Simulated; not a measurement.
With DFT-PBE with PAW potentials, NbSi₂ in the hexagonal phase (P6_422; Nb on 3c, Si on 6i) relaxes to a = 4.813 Å, c = 6.612 Å. Against the elements it lies at -0.56 eV/atom, with no fitted shifts.

Electronic character: metallic (no gap).

The first step of the workflow began from a Materials Project structure, measured or hypothetical; the Crystallography Open Database files this formula in space group No. 181, but the cells were not matched. Whether it is the stable phase at ambient conditions was not checked. The cell was relaxed with PBE under the symmetry of its start; its stability against distortions is not shown here. No spin polarisation was allowed. The references are the lowest solids computed at this level, not always the standard phases. Scalar-relativistic: spin–orbit coupling is off unless named, which matters more the heavier the elements.

Potentials: the earlier of the program's two PAW sets.
